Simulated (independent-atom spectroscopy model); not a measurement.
Simulated ion backscattering from a thin film (Rutherford cross sections with L'Ecuyer screening, mean atomic weights, no energy loss or resonances); ideal resolution, and atoms about as light as the ion give no peak. Conditions: 1 MeV ⁴He ions, scattering angle 120°.

Q: Which composition gives this spectrum?

| energy (keV) | relative intensity |
| --- | --- |
| 134 | 0.23 |
| 806 | 13.8 |
| 860 | 100.0 |

In this model the signal per atom, relative to the largest, is 0.00462 for the peak at 134, 0.552 for the peak at 806, 1.00 for the peak at 860.

A. Li₂Fe₂Br₅
B. LiFeBr₄
C. Li₂Fe₂Br₃
D. Li₂FeBr₄

A: D. Assignments: 134 Li, 806 Fe, 860 Br. Intensity over signal per atom gives Li 0.23/0.00462 ≈ 50, Fe 13.8/0.552 ≈ 25, Br 100.0/1.00 ≈ 100, in the ratio 2 : 1 : 4.
